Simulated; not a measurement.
Yb3SnO:
```
Yb3SnO
1.0
    4.75895     0.00000     0.00000
    0.00000     4.75895     0.00000
    0.00000     0.00000     4.75895
Sn O Yb
1 1 3
Direct
  0.00000   0.00000   0.00000
  0.50000   0.50000   0.50000
  0.00000   0.50000   0.50000
  0.50000   0.00000   0.50000
  0.50000   0.50000   0.00000
```

Relaxed with r²SCAN. Special points in fractions of this cell's reciprocal vectors: Γ (0.000, 0.000, 0.000); X (0.000, 0.500, 0.000); M (0.500, 0.500, 0.000); R (0.500, 0.500, 0.500).

Q: List the band energies nearest the Fermi level at these points for r²SCAN (plane waves, PAW).

A: In eV from the Fermi level; about four levels below and three above (degenerate sets whole), none deeper than 8.9 eV; points with the same levels are listed once.

```csv
k,below,above
Γ,-0.16 -0.16 -0.14 -0.14 -0.14,0.25 0.25 0.25
X,-0.16 -0.16 -0.16 -0.12 -0.12,0.95 0.99 2.54
M,-0.19 -0.19 -0.19 -0.19 -0.19 -0.16 -0.14 -0.13,1.29 2.29 2.29
R,-0.12 -0.12 -0.12 -0.12,0.42 0.42 0.42
```

Space group Pm-3m (anti-perovskite). The workflow started from an entry of the Crystallography Open Database (COD). Whether it is the stable phase at ambient conditions was not checked. Symmetry was held in the r²SCAN relaxation; whether a distortion lowers the energy is not shown. The workflow began spin-polarised and lost its moments. The 4f shell is in the valence. No Hubbard U is applied. The compound may be a true metal, but semilocal functionals without U, or a wrong spin order, can also close a gap. Scalar-relativistic: spin–orbit coupling is off unless named, which matters more the heavier the elements.

Potentials: the later of the program's two PAW sets.
